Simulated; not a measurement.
The relaxed structure here is a generated cell of Si2W: the first start was made by a random draw of sites in a space group, and the end was not matched to a known phase here, so it may be hypothetical. Known forms of Si2W include space group No. 139.

One stationary structure of Si2W. Space group C2/m (No. 12). Calculation: r2SCAN (plane waves to 500 eV, PAW, scalar-relativistic).

```cif
data_Si4W2
_chemical_formula_sum 'Si4 W2'
_space_group_name_H-M_alt 'P 1'
_space_group_IT_number 1
_cell_length_a 5.10430
_cell_length_b 5.10430
_cell_length_c 5.09646
_cell_angle_alpha 106.014
_cell_angle_beta 106.014
_cell_angle_gamma 116.375
loop_
_space_group_symop_operation_xyz
  'x, y, z'
loop_
_atom_site_label
_atom_site_type_symbol
_atom_site_fract_x
_atom_site_fract_y
_atom_site_fract_z
_atom_site_occupancy
Si1 Si 0.50000 0.50000 0.00000 1
Si2 Si 0.50000 0.00000 0.00000 1
Si3 Si 0.00000 0.50000 0.00000 1
Si4 Si 0.00000 0.00000 0.50000 1
W1 W 0.00000 0.50000 0.50000 1
W2 W 0.50000 0.00000 0.50000 1
```

```yaml
volume_per_atom: 16.89 Å³
band_gap: no gap (metallic)
Density of states at the Fermi level: about 0.60 states/eV/atom (0.05 eV Fermi–Dirac broadening, 12×12×11 k-mesh)
shortest_distances: Si–W 2.55 Å; Si–Si 2.55 Å; W–W 2.69 Å
k-mesh: 12×12×11
```

Band energies at high-symmetry points (eV from the Fermi level; labels of this space group; no spin-orbit coupling), from −5 eV up to 2.5 eV:

```csv
point,energies
Γ,-3.87 -3.72 -3.09 -2.60 -2.16 -1.64 -1.56 -1.22 -0.12 0.07 1.86 2.16
Y,-3.77 -3.51 -3.15 -2.44 -1.82 -1.31 -0.82 -0.67 -0.54 0.40 1.89 2.22
M,-4.58 -3.76 -2.78 -1.09 0.25 0.60 0.71 0.77 1.23 1.42
A,-4.61 -4.23 -3.00 -1.16 -1.08 -1.04 -0.53 -0.20 1.32 1.45
L2,-4.42 -4.16 -3.48 -2.15 -1.97 -1.01 -0.75 -0.51 0.48 0.71 1.41 2.11
V2,-5.00 -4.02 -3.96 -2.51 -2.26 -2.09 -1.12 -0.52 -0.37 0.01 1.10 1.51 1.64 2.17
```

The calculation was run without spin polarisation, so magnetic order was not tested.

The run could not lose the symmetry of its start, so the end can be a saddle point.

All atoms sit on sites fixed by symmetry, so only the cell could relax.
